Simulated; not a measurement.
SrHfO3 (cubic perovskite, Pm-3m) is relaxed with plane-wave PAW LDA. What lattice parameters of the conventional cell result?

a = 4.068 Å.

Is it a metal or does it have a gap at this level?

A gap of 3.70 eV, indirect.

The workflow started from a Materials Project entry (that database holds measured and hypothetical structures alike); the Crystallography Open Database files this formula in space group No. 221, but the cells were not matched. Its standing as an ambient phase is unchecked. Symmetry was held in the LDA relaxation. At this level the phase is dynamically unstable (imaginary phonons). The run is not spin-polarised. Spin–orbit coupling is left out wherever it is not named.

Potentials: the later of the program's two PAW sets.
